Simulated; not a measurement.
In plane-wave PAW PBEsol, NiSb in the hexagonal phase (P6_3/mmc; Ni on 4f, Sb on 2a, Sb on 2d) relaxes to a = 3.908 Å, c = 10.343 Å. Sb on 2a has 6 nearest neighbours from 2.61 Å (octahedral). Against the elements it lies at -0.12 eV/atom, with no fitted shifts.

Electronic character: metallic (no gap). The magnetic state found is non-magnetic (starting moments vanished).

The relaxed-ion elastic constants in GPa are C11 = 160, C12 = 120, C13 = 102, C33 = 118, C44 = 45.5. The elastic constants imply a Debye temperature near 230 K.

A made-up cell: these elements were put on the sites of a structure type; the Crystallography Open Database files this formula in space group No. 194, but the cells were not matched. Whether it is the stable phase at ambient conditions was not checked. Symmetry was held in the PBEsol relaxation; its stability against distortions is not shown here. The workflow began spin-polarised and lost its moments. As this level gives no gap, shear constants depend on the k-mesh and smearing (Fermi–Dirac, 0.1 eV here). On the denser mesh and wider smearing of the elastic run this cell carries a stress of 0.5 GPa. The references are the lowest solids computed at this level, not always the standard phases. Scalar-relativistic: spin–orbit coupling is off unless named, which matters more the heavier the elements.

Potentials: the later of the program's two PAW sets.
